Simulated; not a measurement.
This cell of Ag2S (anti-fluorite) is off equilibrium:

```
CELL_PARAMETERS angstrom
      0.00000     6.08973     6.08973
      3.04486     0.00000     3.04486
      3.04486     3.04486     0.00000
ATOMIC_POSITIONS crystal
  S  0.00000 0.98413 0.01025
  S  0.50000 0.01587 0.98975
  Ag 0.12500 0.25242 0.24844
  Ag 0.62500 0.24758 0.25156
  Ag 0.37500 0.74758 0.75156
  Ag 0.87500 0.75242 0.74844
```

Calculation: PBEsol (plane waves to 420 eV, PAW, scalar-relativistic). k mesh 13×13×13 (Γ-centred), Fermi-Dirac smearing 0.05 eV. Stress and pressure are positive under compression. With partly filled bands, energies and forces of such displacements shift with the k mesh and the smearing. Ag2S was placed on the fluorite prototype; in this space group it isn't among the measured cells at hand, so whether it has been observed is unchecked; the measured ambient cells at hand have space group No. 14. Ag2S was relaxed with its symmetry unable to fall. At this level the bands of Ag2S touch or barely overlap.

Task: Predict the force on every atom, in eV/Å.

Result: 
```
atom      Fx      Fy      Fz
----  ------  ------  ------
S1     0.053  -0.096   0.146
S2    -0.053   0.096  -0.146
Ag3   -0.043   0.055  -0.086
Ag4    0.012  -0.043   0.063
Ag5    0.043  -0.055   0.086
Ag6   -0.012   0.043  -0.063
```

(For displaced atoms, the force is minus the slope of the energy, and its curvature is a force constant, which sets phonon frequencies.)
